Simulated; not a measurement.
CuCl:
```cif
data_ClCu
_chemical_formula_sum 'Cu1 Cl1'
_space_group_name_H-M_alt 'P 1'
_space_group_IT_number 1
_cell_length_a 3.78830
_cell_length_b 3.78830
_cell_length_c 3.78830
_cell_angle_alpha 60.000
_cell_angle_beta 60.000
_cell_angle_gamma 60.000
loop_
_space_group_symop_operation_xyz
  'x, y, z'
loop_
_atom_site_label
_atom_site_type_symbol
_atom_site_fract_x
_atom_site_fract_y
_atom_site_fract_z
_atom_site_occupancy
Cu1 Cu 0.00000 0.00000 0.00000 1
Cl1 Cl 0.75000 0.75000 0.75000 1
```

Relaxed with r²SCAN.

Problem. Decompose the optical modes at the zone centre into irreducible representations, and say which are infrared and Raman allowed.

Solution. Point group -43m: Γ_opt = T2. Infrared: T2. Raman: T2.

Problem. Assign frequencies (DFPT, r²SCAN (plane waves, PAW); without the LO–TO term).

Solution. T2 156 cm⁻¹.

Space group F-43m (zinc blende). The r²SCAN relaxation kept the symmetry of its start; phonons on a q-mesh show no instability. No spin polarisation was allowed.

Potentials: the later of the program's two PAW sets.
